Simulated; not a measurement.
BN (wurtzite) is sheared across one (0001) plane, glide cut: the third cell vector gains the shift, so faults repeat every 12.7 Å. The cut lies between planes 0.53 Å apart; the cell height is held.

```
BN
1.0
    2.55453     0.00000     0.00000
    1.27726     2.21229     0.00000
    0.00001     0.00000    12.67371
B N
6 6
Direct
  0.66667   0.66667   0.14577
  0.66667   0.66667   0.47910
  0.66667   0.66667   0.81244
  0.33333   0.33333   0.97910
  0.33333   0.33333   0.31244
  0.33333   0.33333   0.64577
  0.66667   0.66667   0.02090
  0.66667   0.66667   0.35423
  0.66667   0.66667   0.68756
  0.33333   0.33333   0.85423
  0.33333   0.33333   0.18756
  0.33333   0.33333   0.52090
```

In-plane vectors a = (2.555, 0.000) Å, b = (1.277, 2.212) Å, area 5.65 Å². The shift is s times the vector a + b (length 4.425 Å), so s = 1 restores the start. Atoms relax along the normal only. γ = [E(shift) − E(0)] / area.

All values below come from PBE (plane waves to 420 eV, PAW, scalar-relativistic). k mesh 12×12×3 (Γ-centred), Fermi-Dirac smearing 0.05 eV. E is the zero-smearing estimate. Stress and pressure are positive under compression. Some relaxations began with atoms very close together and may have settled on another branch. Faults lie only 12.7 Å apart, and holding the cell height raises γ above its relaxed value. BN was relaxed with its symmetry unable to fall. γ is measured from zero shift.

| s | γ (meV/Å²) | σ normal to the fault (GPa) |
|---|---|---|
| 0.000 | 0 | 0.0 |
| 0.083 | (withheld) | 1.8 |
| 0.167 | 205 | 2.8 |
| 0.250 | 121 | -0.1 |
| 0.333 | -13 | -2.9 |
| 0.417 | 272 | 4.4 |
| 0.500 | 717 | 26.7 |
| 0.583 | 862 | (withheld) |
| 0.667 | 887 | 47.1 |
| 0.750 | 862 | (withheld) |
| 0.833 | 717 | 27.1 |
| 0.917 | 277 | 6.1 |

Question: Fill in the missing entries.

Answer: 
- 0.083, γ (meV/Å²): 129
- 0.583, σ normal to the fault (GPa): 42.1
- 0.750, σ normal to the fault (GPa): 42.2

(The slope of γ gives the shear force per area between the displaced halves; near zero shift its curvature is an elastic stiffness.)
